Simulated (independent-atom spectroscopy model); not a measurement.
k-ratios are calculated against notional pure-element standards by Monte Carlo with 8000 tracks; absorption is included, secondary fluorescence is not, and H to Be give no line.

Problem. At 15 keV and take-off angle 40° a compound of density 5.325 g/cm³ gives the k-ratios V Kα 0.712, Si Kα 0.215. It holds only these elements. What is its simplest formula?

Solution. The composition follows by iterating the matrix correction: V₅Si₃, with mass fractions V 75.1 %, Si 24.9 %. The matrix corrections, mass fraction over k-ratio, are V 1.06, Si 1.16; the escaping fractions of the generated X-rays are V 0.97, Si 0.72.

Run: 0.82 s of CPU time on 1 thread of Intel(R) Xeon(R) Processor @ 2.60GHz (shared host), peak memory 0.87 GiB. The time includes the standards where they had not yet been cached.
